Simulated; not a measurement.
Computed with an electronic-structure code (plane waves, PAW, 600 eV cutoff): PBEsol, scalar-relativistic, no spin polarisation, 6×6×6 k-mesh, Gaussian smearing of 0.05 eV; PAW files: the program's generated set soft_2.

The calculation on XSb, where X is one element, gave:

| Property | Result |
| --- | --- |
| Space group | P4_2/mmc (No. 131) |
| Conventional cell | a = 5.691 Å, b = 5.691 Å, c = 6.344 Å, α = 90.00°, β = 90.00°, γ = 90.00° |
| Volume | 51.36 Å³/atom |
| Band gap | zero (metallic) |
| Density of states at the Fermi level | 0.62 states/(eV·atom) |
| f electrons (orthogonalised atomic orbitals) | X 0.32 |
| Formation energy from the elements (0 K, uncorrected) | -0.23 eV/atom |

Sites: X on 2c, Sb on 2e.

Task: Which element is X?
A. Pa
B. Ac
C. Fr
D. Ra

Result: B. X is Ac, so the compound is AcSb.

The cell came from substitution into a structure type; whether the compound takes it is for experiment to say.

For elements this heavy, spin–orbit coupling would shift levels and gaps; it isn't included here.

Timing: a run of the PBEsol single point behind this (4 atoms in its input) took 99 s (wall time) on 4 threads of Arm Neoverse N1, with a peak memory of 2 GiB. The host was shared, so the time is rough. The program was a development build.
